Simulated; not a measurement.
The following input was run with an electronic-structure code.

```yaml
crystal:
  lattice:
    - [3.81, 0.0, 0.0]
    - [0.0, 3.81, 0.0]
    - [0.0, 0.0, 3.81]
  atoms:
    - { symbol: "Y", position: [0.5, 0.5, 0.5] }
    - { symbol: In, position: [0.0, 0.0, 0.0] }
basis:
  ecutwfc: 420
kpoints:
  mp_grid: { grid: [12, 12, 12] }
hamiltonian:
  xc: pbesol
scf:
  occupations: { method: gaussian, width: 0.1 }
output:
  forces: true
  stress: true
  eigenvalues: true
  populations: true
```

Launched with
```bash
dft run input.yaml --threads 1 --pin off --max-ram 2560MiB --backend cpu --events-out ev --progress --plain --runs-dir out
```

These are results of an electronic-structure code, DFT PBEsol, scalar-relativistic, plane waves, PAW, not measurements.

Abridged output (iterations and final results):

```
SCF iter   1: F=—  HF=-9321.538157 eV  |F-HF|=—  |Δ(HF+E_count)|=         —  Δρ=3.42e-3  dr2=8.61e-3  ethr=1.77e-3  ⟨swp⟩=5.8  Hψ=6618  notcnv=0
SCF iter   2: F=—  HF=-9321.535079 eV  |F-HF|=—  |Δ(HF+E_count)|=   3.08e-3  Δρ=1.51e-3  dr2=2.21e-3  ethr=3.59e-5  ⟨swp⟩=2.3  Hψ=2614  notcnv=0
SCF iter   3: F=—  HF=-9321.534461 eV  |F-HF|=—  |Δ(HF+E_count)|=   6.18e-4  Δρ=3.52e-4  dr2=1.19e-4  ethr=9.23e-6  ⟨swp⟩=2.0  Hψ=1970  notcnv=0
SCF iter   4: F=—  HF=-9321.534422 eV  |F-HF|=—  |Δ(HF+E_count)|=   3.88e-5  Δρ=7.30e-5  dr2=3.90e-6  ethr=4.94e-7  ⟨swp⟩=2.3  Hψ=1732  notcnv=0
SCF iter   5: F=—  HF=-9321.534423 eV  |F-HF|=—  |Δ(HF+E_count)|=   8.97e-7  Δρ=2.04e-5  dr2=1.40e-7  ethr=1.63e-8  ⟨swp⟩=2.0  Hψ=2020  notcnv=0
SCF iter   6: F=-9321.534423 eV  HF=-9321.534423 eV  |F-HF|=4.17e-10  |Δ(HF+E_count)|=   3.38e-8  Δρ=3.37e-6  dr2=3.75e-9  ethr=4.17e-10  ⟨swp⟩=5.1  Hψ=5265  notcnv=0
SCF 1 converged in 6 iterations: F = -9321.534423 eV  dr2 = 3.75e-9
SCF converged after 6 iterations
Free energy (F): -9321.534423 eV
Harris-Foulkes:  -9321.534423 eV  (|F-HF|=4.17e-10)
Internal energy: -9321.528695 eV  (E = F + TS)
E sigma→0 (E₀):  -9321.531559 eV
Entropy (-TS):   -0.005729 eV (-2.864 meV/atom)
Fermi energy:    10.544942 eV
--- Per-component energies (eV) ---
  E_band       = -130.877560
  E_kinetic    = 547.083655
  E_local      = -1672.276182  (includes V_loc(G=0)·N_el)
  E_nonlocal   = 418.180549
  E_hartree    = 614.839957
  E_xc         = -385.623693
  E_vxc        = -298.563534  (∫ρ·V_xc dr)
  E_paw        = -6855.813963  (= ΣΔE_a)
  E_vpaw       = -354.983625  (= ΣTr[D̂ρ^β])
  E_aug_tail   = 0.000028  (compensation charges beyond the density's cutoff)
  E_ewald      = -1988.303721
  E_core_change = 0.384675  (= ΣΔE_core)
  E_smearing   = -0.005729  (= −TS)
--- Forces (eV/Å), atoms counted from 1 ---
  atom   1  Y      0.00000000     0.00000000     0.00000000
  atom   2  In     0.00000000     0.00000000     0.00000000
--- Stress (GPa, compression-positive) ---
       -4.411469       0.000000       0.000000
        0.000000      -4.411469       0.000000
        0.000000       0.000000      -4.411469
  P = ⅓ Tr σ = -4.4115 GPa (-44.115 kbar)
--- Band table (eV; the first three rows and the last of 84) ---
  k-point 0: bands = ["-32.4560", "-12.3951", "-12.3951", "-12.3951", "-3.7577", "-3.7577", "-3.6824", "-3.6824", "-3.6824", "2.6791", "10.2564", "10.2564", "13.3888", "13.3888", "13.3888", "13.8503"]
  k-point 1: bands = ["-32.4553", "-12.4079", "-12.3942", "-12.3942", "-3.7569", "-3.7498", "-3.6838", "-3.6838", "-3.6820", "2.7640", "10.1568", "10.2816", "12.9033", "12.9033", "13.1035", "13.8539"]
  k-point 2: bands = ["-32.4534", "-12.4428", "-12.3918", "-12.3918", "-3.7546", "-3.7282", "-3.6875", "-3.6875", "-3.6807", "3.0147", "9.7221", "10.3526", "12.3244", "12.3244", "12.8348", "13.8636"]
  k-point 83: bands = ["-32.4254", "-12.5356", "-12.5356", "-12.5356", "-3.7316", "-3.7316", "-3.7316", "-3.5722", "-3.5722", "7.8993", "8.1794", "8.1794", "8.1794", "14.0694", "14.0694", "14.0694"]
--- Löwdin populations: 2 sites ---
  site symbol q [e]
     0      Y     10.5083
     1     In     13.4530
  spilling = 0.001612 (of n_electrons = 24.000000)
```

The run converged.

The run took 4.9 s on 1 thread of Arm Neoverse V1 (shared host), peak memory 0.36 GiB.